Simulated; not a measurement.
An input:

Input:
```yaml
crystal:
  lattice:
    - [5.0426470016, 0.0, 0.0]
    - [-2.5213235008, 4.3670604057, 0.0]
    - [0.0, 0.0, 3.1528686529]
  atoms:
    - { symbol: Zr, position: [0.0, 0.0, 0.0] }
    - { symbol: Zr, position: [0.3333333333, 0.6666666667, 0.5] }
    - { symbol: Zr, position: [0.6666666667, 0.3333333333, 0.5] }
kpoints:
  mp_grid: { grid: [9, 9, 13] }
hamiltonian:
  xc: r2scan
  pseudopotentials: { kind: paw }
scf:
  occupations: { method: gaussian, width: 0.1 }
relax:
  f_tol: 0.002
  max_steps: 60
  cell: { stress_tol: 0.008 }
output: { eigenvalues: true }
```

**Question.** How many symmetry operations and irreducible k-points will the run report?

**Answer.** 24 operations, 84 of 1053 k-points.

**Question.** With a cutoff of 500 eV, how many plane waves at Γ?

**Answer.** 1757.

It took around 50 core-seconds (rough) on shared server cores.

Space group P6/mmm. This is a known high-pressure phase of the composition, computed here at zero pressure and temperature. The cell was relaxed with r²SCAN under the symmetry of its start; whether a distortion lowers the energy is not shown. The run is not spin-polarised.

Potentials: the later of the program's two PAW sets.

The program is a plane-wave DFT code.
